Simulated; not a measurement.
SrTe:
```xyz
2
Lattice="0.0000 3.3529 3.3529 3.3529 0.0000 3.3529 3.3529 3.3529 0.0000" Properties=species:S:1:pos:R:3 pbc="T T T"
Sr     0.0000     0.0000     0.0000
Te     3.3529     3.3529     3.3529
```

Relaxed with r²SCAN.

Question: Give charges and volumes of the independent atoms from Bader basins, the unnamed program at the r²SCAN level (PAW).

Answer: 

```tsv
atom	Bader charge (e)	Bader volume (Å³)
Sr1	+1.50	20.9
Te2	-1.50	54.5
```

Space group Fm-3m (rock salt). The cell was relaxed with r²SCAN under the symmetry of its start. Spin–orbit coupling is left out wherever it is not named.

Potentials: the later of the program's two PAW sets.
